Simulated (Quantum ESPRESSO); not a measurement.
Field gradients of TeO2 from the PAW reconstruction of the field gradient on a scalar-relativistic PBE ground state (a modified build of Quantum ESPRESSO, JTH datasets). The input of pw.x:

```
&CONTROL
  calculation = 'scf'
  prefix = 'x'
  pseudo_dir = './pseudo'
  outdir = './out'
  tprnfor = .true.
/
&SYSTEM
  ibrav = 0
  nat = 12
  ntyp = 2
  ecutwfc = 45
  ecutrho = 180
  occupations = 'fixed'
  nbnd = 40
/
&ELECTRONS
  conv_thr = 1e-11
/
ATOMIC_SPECIES
Te 127.600 Te.GGA_PBE-JTH.UPF
O 15.999 O.GGA_PBE-JTH.UPF
CELL_PARAMETERS angstrom
    4.740930000000     0.000000000000     0.000000000000
    0.000000000000     4.906580000000     0.000000000000
    0.000000000000     0.000000000000     7.673100000000
ATOMIC_POSITIONS crystal
Te     0.722050000000     0.528300000000     0.376500000000
Te     0.777950000000     0.471700000000     0.876500000000
Te     0.222050000000     0.971700000000     0.623500000000
Te     0.277950000000     0.028300000000     0.123500000000
O      0.526240000000     0.129740000000     0.942910000000
O      0.973760000000     0.870260000000     0.442910000000
O      0.026240000000     0.370260000000     0.057090000000
O      0.473760000000     0.629740000000     0.557090000000
O      0.398920000000     0.246820000000     0.311100000000
O      0.101080000000     0.753180000000     0.811100000000
O      0.898920000000     0.253180000000     0.688900000000
O      0.601080000000     0.746820000000     0.188900000000
K_POINTS automatic
5 5 3 0 0 0
```
The geometry is a computed Materials Project entry, not a measured one. It is TeO2 in P2₁2₁2₁; whether this form has been observed was not checked. Stability against distortions was not tested. Forces on the atoms reach 1.61 eV/Å at this level.

Vzz is the sum of three terms, each taken along its main axis: the smooth valence density, the ions (nucleus and frozen core) with the augmentation charges of all other spheres, and the all-electron minus smooth density in the atom's own sphere. The split hangs on the datasets.  Cores are frozen. Against all-electron runs on small test molecules, this scheme's |Vzz| missed by −2 to +6 % on O. Te had no test against all-electron runs. Spin–orbit coupling is left out, a limit on Te.

```csv
site,smooth valence density,ions and other spheres,own sphere,Vzz (a.u.)
"Te (atoms 1, 2, 3, 4)",0.046,-0.093,(withheld),(withheld)
"O1 (atoms 5, 6, 7, 8)",-0.015,0.364,(withheld),(withheld)
"O2 (atoms 9, 10, 11, 12)",-0.008,0.361,(withheld),(withheld)
```

Complete the blanks.


- Te (atoms 1, 2, 3, 4), own sphere: -4.805
- Te (atoms 1, 2, 3, 4), Vzz (a.u.): -4.853
- O1 (atoms 5, 6, 7, 8), own sphere: 1.017
- O1 (atoms 5, 6, 7, 8), Vzz (a.u.): 1.366
- O2 (atoms 9, 10, 11, 12), own sphere: 1.025
- O2 (atoms 9, 10, 11, 12), Vzz (a.u.): 1.378
